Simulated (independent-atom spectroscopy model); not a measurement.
**WI₂O₂: electron backscattering and penetration**

Material: WI₂O₂, density 6.41 g/cm³ (from a cell in the Crystallography Open Database). Monte Carlo simulation with 6000 electron tracks, free-atom Dirac elastic cross sections and the Joy-Luo stopping power; no straggling, secondaries or channelling.

Beam tilt 45° from the normal.

```
beam (keV)  backscatter coefficient  mean exit energy / beam energy  depth holding 99 % of tracks (nm)  median deposition depth (nm)  radius holding 90 % of exits (nm)
         3                     0.47                            0.74                                 82                            21                                 44
         5                     0.48                            0.75                                170                            44                                 93
        20                     0.51                            0.78                               1400                           390                                800
```

Run: 0.84 s of CPU time on 1 thread of Intel(R) Xeon(R) Processor @ 2.60GHz (shared host), peak memory 0.87 GiB.
